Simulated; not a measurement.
Zr2O: start and end of a relaxation

The guess for Zr2O was made by a generator: random cell by space group and Wyckoff sites (P4/mmm, No. 123). Its size is a rough estimate.

start.cif

```cif
data_structure
_symmetry_space_group_name_H-M 'P4/mmm'
_symmetry_Int_Tables_number 123
_cell_length_a 3.2914
_cell_length_b 3.2914
_cell_length_c 4.2418
_cell_angle_alpha 90.000
_cell_angle_beta 90.000
_cell_angle_gamma 90.000
_cell_volume 45.95
loop_
_atom_site_label
_atom_site_type_symbol
_atom_site_symmetry_multiplicity
_atom_site_Wyckoff_symbol
_atom_site_fract_x
_atom_site_fract_y
_atom_site_fract_z
_atom_site_occupancy
Zr1 Zr 2 f 0.50000 0.00000 0.00000 1
O1 O 1 c 0.50000 0.50000 0.00000 1
```

All numbers below come from DFT PBE, scalar-relativistic, plane waves, PAW. Cutoff 420 eV, Gaussian smearing, Γ-centred meshes. Cell and atoms relax first on a coarse mesh and then on a finer one. In between, the cell is made exact in the group found at 0.06 Å. In metals the finer mesh still leaves noise of several meV/atom or more. The steps can't lower the symmetry of their start. No spin polarisation in the relaxation; trial moments died out in a coarse test.

end.cif

```cif
data_structure
_symmetry_space_group_name_H-M 'P4/mmm'
_symmetry_Int_Tables_number 123
_cell_length_a 4.3151
_cell_length_b 4.3151
_cell_length_c 3.0780
_cell_angle_alpha 90.000
_cell_angle_beta 90.000
_cell_angle_gamma 90.000
_cell_volume 57.31
loop_
_atom_site_label
_atom_site_type_symbol
_atom_site_symmetry_multiplicity
_atom_site_Wyckoff_symbol
_atom_site_fract_x
_atom_site_fract_y
_atom_site_fract_z
_atom_site_occupancy
Zr1 Zr 2 f 0.50000 0.00000 0.00000 1
O1 O 1 c 0.50000 0.50000 0.00000 1
```

The symmetry stays P4/mmm (No. 123). The volume per atom grows by 24.7 %, from 15.3 to 19.1 Å³. The shortest distance goes from 1.65 Å (Zr–O) to 2.16 Å (Zr–O). The ratio c/a of the conventional cell changes by a factor of 0.55. The energy falls by about 7.0 eV/atom (the start's value is from the coarse mesh).

```json
{
  "Volume per atom": "19.10 Å³",
  "Density": "5.75 g/cm³",
  "Formation energy": "−1.12 eV/atom",
  "Gap on the 12×12×16 mesh of the 3-atom cell": "0 eV (a metal)"
}
```

The zero of energy is the elements' standard structures at the same level (O₂ as a molecule); no fitted shifts are applied.

The last run used Gaussian smearing of 0.10 eV. Symmetry constrained the relaxation, so the result can be a saddle point. In all, the 4 runs took 69 s on 1 thread of Intel(R) Xeon(R) Platinum 8488C (Sapphire Rapids), on a shared host. Another cell of Zr2O relaxed alike, in P4/mmm, lies 0.64 eV/atom lower, so this cell isn't the stable form at this level.
